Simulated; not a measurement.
SiC (zinc blende), relaxed with PBE (plane waves, PAW): a = b = c = 4.3797 Å, α = β = γ = 90.00°.

gap (eV): 1.37
ΔH_f (eV/atom): -0.20
B₀ by P(V) fit (GPa): 213
electron conductivity mass (mₑ): 0.29

### Question
The same phase is relaxed and computed with LDA in the same code. What are the cell and these values now?

### Answer
a = 4.3290 Å, b = 4.3290 Å, c = 4.3290 Å, α = 90.00°, β = 90.00°, γ = 90.00°.

* **gap (eV)**: 1.30
* **ΔH_f (eV/atom)**: -0.28
* **B₀ by P(V) fit (GPa)**: 230
* **electron conductivity mass (mₑ)**: 0.29

All cells were relaxed under the symmetry of their starts (and spin orders); stability against distortions was not tested throughout.

Potentials: the earlier of the program's two PAW sets. The files were generated under PBE; for other functionals the program regenerates the frozen cores, and for LDA and PBEsol the local potential too.

The program is a plane-wave DFT code.

Formation energies count from the lowest solids of the elements computed at the same level, not from gases.
